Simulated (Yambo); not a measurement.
Yambo run on a free-standing CdBr2 monolayer (symmetry P-3m1, slab cell 16.1 Å high). The wavefunctions come from this Quantum ESPRESSO step (PBEsol, PseudoDojo standard norm-conserving files, scalar-relativistic):

```
&CONTROL
  calculation = 'nscf'
  pseudo_dir = './pseudo'
  outdir = './out'
/
&SYSTEM
  ibrav = 0
  nat = 3
  ntyp = 2
  ecutwfc = 102.0
  ecutrho = 408.0
  occupations = 'fixed'
  force_symmorphic = .true.
  nbnd = 150
  assume_isolated = '2D'
/
&ELECTRONS
  conv_thr = 3.0000000000000004e-09
  diago_full_acc = .true.
  diago_thr_init = 1e-08
/
ATOMIC_SPECIES
Br 79.9040 Br.upf
Cd 112.4140 Cd.upf
CELL_PARAMETERS angstrom
  3.970121706961   0.000000000000   0.000000000000
 -1.985060853481   3.438226254345   0.000000000000
  0.000000000000   0.000000000000  16.100000000000
ATOMIC_POSITIONS crystal
Br   0.666666667000   0.333333333000   0.096378610800
Br   0.333333333667   0.666666666333  -0.096378610800
Cd   0.000000000333   0.000000000000  -0.000000000000
K_POINTS automatic
6 6 1 0 0 0
```

Yambo input:

```
rim_cut
gw0
dyson
el_el_corr
HF_and_locXC
ppa
em1d
rim_w
RandQpts= 1000000
RandGvec= 2 Ry
CUTGeo= "slab z"
EXXRLvcs= 102 Ry
VXCRLvcs= 408 Ry
Chimod= "HARTREE"
% BndsRnXp
 5 | 148 |
%
NGsBlkXp= 7 Ry
% LongDrXp
 1.0 | 1.0 | 0.0 |
%
RandGvecW= 888 mRy
PPAPntXp= 27.2114 eV
% GbndRnge
 1 | 148 |
%
GTermKind= "BG"
DysSolver= "n"
ExtendOut
% QPkrange
 1 | 1 | 17 | 18 |
 4 | 4 | 17 | 18 |
 7 | 7 | 17 | 18 |
%
```

k points by index: 1 = Γ, 4 = M, 7 = K.

Table of the .qp output:

```
#    K-point    Band    Eo [eV]    E [eV]    E-Eo [eV]    Vxc [eV]    Vnlxc [eV]    Sc|Eo [eV]    Sc|E [eV]    dSc/dw|Eo [eV]    Re(Z)    Im(Z)
#
    1    17    0.000000    -1.331113    -1.331113    -14.44105    -18.00246    1.915052    2.230293    -6.443631    0.808536    -0.001600
    1    18    3.333158    4.459391    1.126232    -10.94929    -7.062542    -2.549870    -2.760513    -5.088963    0.842447    -0.001285
    4    17    -0.129679    -1.489225    -1.359546    -14.21775    -17.85244    1.951718    2.275144    -6.472673    0.807838    -0.001606
    4    18    3.804813    5.160724    1.355911    -11.91295    -7.569154    -2.724000    -2.987888    -5.295461    0.837095    -0.001293
    7    17    -0.438904    -1.891093    -1.452188    -13.63780    -17.45005    2.012469    2.360064    -6.512589    0.806882    -0.001645
    7    18    4.479980    5.959048    1.479068    -12.76525    -8.144034    -2.840604    -3.142150    -5.547309    0.830659    -0.001304
```
(The two width columns are left out.) Convergence of these settings isn't established.

Spin-orbit coupling is not included.

Geometry relaxed with PBEsol.

This is a model layer cut from the bulk structure; whether it is stable on its own was not checked.
